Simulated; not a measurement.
Values for one crystal, relaxed and computed with r²SCAN (plane waves, PAW); other levels are named.

Volume per atom: 12.54 Å³
Band gap: 3.40 eV (indirect)
Gap with spin–orbit coupling: 3.38 eV
Poisson's ratio: 0.36
Smallest direct gap on the standard path: 3.47 eV
HSE06 gap on the r²SCAN cell: 4.44 eV
Mechanical stability: stable (all eigenvalues of C positive)

Q: Pick the material that matches.
A. CdWO4, P2/c (Cd on 2f, W on 2e, O on 4g, O on 4g)
B. Al2O3, Pbcn (Al on 8d, O on 8d, O on 4c)
C. Ga2O3, corundum
D. CdS, zinc blende

A: A, CdWO4, P2/c (Cd on 2f, W on 2e, O on 4g, O on 4g)

The workflow started from a Materials Project entry (that database holds measured and hypothetical structures alike); the Crystallography Open Database files this formula in space group No. 13, but the cells were not matched. Whether it is the stable phase at ambient conditions was not checked. The cell was relaxed with r²SCAN under the symmetry of its start; whether a distortion lowers the energy is not shown. The run is not spin-polarised. No Hubbard U is applied. Scalar-relativistic: spin–orbit coupling is off unless named, which matters more the heavier the elements.

Potentials: the later of the program's two PAW sets.
